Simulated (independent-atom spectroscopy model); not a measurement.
Simulated: specular X-ray reflectivity by Parratt recursion with Névot-Croce roughness and Henke factors; no beam divergence or background; θ is the grazing angle of incidence, not 2θ. Photon energy 8047.8 eV (λ = 1.5406 Å).

**Question.** A film of Sn lies on GaAs (density 5.32 g/cm³, roughness 0.23 nm). What thickness, density and surface roughness give this curve?

(θ (°), log₁₀ R): (0.070, -0.02), (0.090, -0.03), (0.110, -0.03), (0.130, -0.04), (0.150, -0.05), (0.170, -0.05), (0.190, -0.06), (0.210, -0.07), (0.230, -0.08), (0.250, -0.10), (0.270, -0.11), (0.290, -0.14), (0.310, -0.17), (0.330, -0.24), (0.350, -0.38), (0.370, -0.61), (0.390, -0.85), (0.410, -0.97), (0.430, -1.19), (0.450, -1.27), (0.470, -1.37), (0.490, -1.57), (0.510, -1.57), (0.530, -1.66), (0.550, -1.87), (0.570, -1.85), (0.590, -1.87), (0.610, -2.08), (0.630, -2.14), (0.650, -2.07), (0.670, -2.19), (0.690, -2.39), (0.710, -2.33), (0.730, -2.30), (0.750, -2.48), (0.770, -2.62), (0.790, -2.51), (0.810, -2.52), (0.830, -2.74), (0.850, -2.81)

**Answer.** The curve was made with thickness 52.2 nm, density 6.94 g/cm³ and roughness 0.32 nm. In a fit the fringe spacing fixes the thickness, the fringe contrast, and the critical angle where the film's is the higher one, the density, and the decay at high angle the roughness.
